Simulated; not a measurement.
NbO in space group Pm-3m (No. 221; Nb on 3c, O on 3d) is relaxed with the unnamed program at the PBE level (PAW). What lattice parameters of the conventional cell result?

a = 4.234 Å.

Is it a metal or does it have a gap at this level?

No gap at this level.

The workflow started from a Materials Project entry (that database holds measured and hypothetical structures alike); the Crystallography Open Database files this formula in space group No. 221, but the cells were not matched. Whether it is the stable phase at ambient conditions was not checked. The PBE relaxation kept the symmetry of its start; its stability against distortions is not shown here. No spin polarisation was allowed. With an odd number of electrons in the cell and no spin polarisation, the count alone makes it a metal. Scalar-relativistic: spin–orbit coupling is off unless named, which matters more the heavier the elements.

Potentials: the earlier of the program's two PAW sets.
